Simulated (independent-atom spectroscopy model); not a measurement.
Calculated for a thin film: kinematic factor at the mean atomic weight, Rutherford cross section in the laboratory frame with L'Ecuyer screening, area = atoms × cross section. Energy loss, isotope splitting and nuclear resonances are left out, resolution is ideal, and atoms about as light as the ion give no peak. Conditions: 2 MeV ⁷Li ions, scattering angle 160°.

Q: Which composition gives this spectrum?

```tsv
energy (keV)	relative intensity
1548	63.0
1569	68.6
1647	100.0
```

In this model the signal per atom, relative to the largest, is 0.630 for the peak at 1548, 0.686 for the peak at 1569, 1.00 for the peak at 1647.

A. CeCdPd
B. Ce₆Cd₄Pd₁₃
C. Ce₂Cd₂Pd
D. Ce₂CdPd₂

A: A. Assignments: 1548 Pd, 1569 Cd, 1647 Ce. Intensity over signal per atom gives Pd 63.0/0.630 ≈ 100, Cd 68.6/0.686 ≈ 100, Ce 100.0/1.00 ≈ 100, in the ratio 1 : 1 : 1.
